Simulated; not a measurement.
Here is the system:

AlPd:
```cif
data_AlPd
_chemical_formula_sum 'Pd1 Al1'
_space_group_name_H-M_alt 'P 1'
_space_group_IT_number 1
_cell_length_a 3.05182
_cell_length_b 3.05182
_cell_length_c 3.05182
_cell_angle_alpha 90.000
_cell_angle_beta 90.000
_cell_angle_gamma 90.000
loop_
_space_group_symop_operation_xyz
  'x, y, z'
loop_
_atom_site_label
_atom_site_type_symbol
_atom_site_fract_x
_atom_site_fract_y
_atom_site_fract_z
_atom_site_occupancy
Pd1 Pd 0.00000 0.00000 0.00000 1
Al1 Al 0.50000 0.50000 0.50000 1
```

This is the r²SCAN-relaxed structure.

Task: All from the unnamed program at the r²SCAN level (PAW), unless another level is named. Give the density of states at the Fermi level.

Result: 0.30 states/eV per atom (mean over ±0.08 eV).

Task: Predict the formation energy from the elements (no fitted shifts).

Result: -0.90 eV/atom.

Task: Give the gap with spin–orbit coupling.

Result: none (metallic).

Space group Pm-3m (CsCl type). The start of the workflow was typed in or built on a structure type; the Crystallography Open Database copy checked does not list it. Its standing as an ambient phase is unchecked. The cell was relaxed with r²SCAN under the symmetry of its start; whether a distortion lowers the energy is not shown. No spin polarisation was allowed. The references are the lowest solids computed at this level, not always the standard phases. Spin–orbit coupling is left out wherever it is not named.

Potentials: the earlier of the program's two PAW sets.
